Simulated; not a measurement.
## Rayleigh speed from elastic constants

A thin piezoelectric film on a fast substrate raises the frequency that a given finger pitch reaches and keeps the wave at the surface. 4H-SiC serves as the reference. Isotropic (polycrystal) averages. Wavelength 1.2 μm (twice a pitch of 0.6 μm); target 5 GHz. All rows have a gap at this level.

Where the numbers come from: v_l, v_t: LDA, elastic tensor, Hill average; density: LDA, relaxed cell.

Runs started from generated or typed cells of the structure named: CdSiP2. No claim is made that these are known or stable phases: Si3N4 (I-43d, cI28). Over 15 meV/atom above the lowest phase of their formula at hand: Si3N4 (I-43d, cI28) (100 meV/atom, r²SCAN). Run without spin polarisation: FeS2. Spin–orbit coupling is left out unless named.

Working rules: ν = (v_l² − 2v_t²)/(2(v_l² − v_t²)); v_R ≈ v_t (0.87 + 1.12ν)/(1 + ν); f = v_R/wavelength; pitch = v_R/2f.

ZnGeP2 (chalcopyrite) has v_l 6.11 km/s, v_t 3.55 km/s, density 4.33 g/cm³. That gives ν = (6.11² − 2 × 3.55²)/(2 × (6.11² − 3.55²)) = 0.245; v_R = 3.55 × (0.87 + 1.12 × 0.245)/(1 + 0.245) = 3.263 km/s; f = 3.263/1.2 = 2.72 GHz; pitch for the target: 500 × 3.263/5 = 326 nm.

4H-SiC, the reference, has v_l 12.17 km/s, v_t 7.65 km/s, density 3.28 g/cm³. That gives ν = (12.17² − 2 × 7.65²)/(2 × (12.17² − 7.65²)) = 0.173; v_R = 7.65 × (0.87 + 1.12 × 0.173)/(1 + 0.173) = 6.938 km/s; f = 6.938/1.2 = 5.78 GHz; pitch for the target: 500 × 6.938/5 = 694 nm.

FeS2 (Pnnm) has v_l 8.55 km/s, v_t 5.32 km/s, density 5.23 g/cm³. By the same steps, Poisson ratio 0.184, Rayleigh speed 4.835 km/s, frequency 4.03 GHz, pitch for the target 484 nm.

Si3N4 (I-43d, cI28) has v_l 11.57 km/s, v_t 6.53 km/s, density 3.53 g/cm³. By the same steps, Poisson ratio 0.266, Rayleigh speed 6.024 km/s, frequency 5.02 GHz, pitch for the target 602 nm.

CdSiP2 (chalcopyrite) has v_l 5.93 km/s, v_t 3.22 km/s, density 4.12 g/cm³. By the same steps, Poisson ratio 0.291, Rayleigh speed 2.983 km/s, frequency 2.49 GHz, pitch for the target 298 nm.

By Rayleigh speed (highest first): 4H-SiC (6.938 ± 0.35), Si3N4 (I-43d, cI28) (6.024 ± 0.32), FeS2 (4.835 ± 0.25), ZnGeP2 (3.263 ± 0.17), CdSiP2 (2.983 ± 0.16). The ± follows from allowances picked for this note (v_l 5 %, v_t 5 %, 3 % for the model), carried to first order and added in quadrature; ≈ joins neighbours closer than their two ± added in quadrature. On this figure 0 of 4 candidates do clearly better than the reference.

Decision: 4H-SiC comes first by Rayleigh speed. This holds for the figure and assumptions above, and the caveats below decide whether it survives in a device.

Single-crystal speeds depend on cut and direction, and the film changes the speed. Where several phases of a formula are at hand, those over 0.1 eV/atom above the lowest were not drawn (by r²SCAN where it compared them, else by the largest value; a layered or molecular lowest phase counts only with a dispersion term); other phases could lie lower still. The rows are a sample of crystals with v_t over 3 km/s, picked without regard to agreement with measurement. Limits of the draw: gap over 0.3 eV, v_l over 1.45 v_t, v_t over 3 km/s; for moduli and speeds, an anisotropy index under 2.5, no layered crystals; no unfamiliar magnets, and cubic perovskites only if shown or known to be stable. As a rule kept out of such tables: 4f compounds, open-shell compounds run without a Hubbard term, cells found unstable in the tests at hand, cells close to a higher symmetry, and runs set to a pressure or over 12 % in volume from the crystal's fullest run.
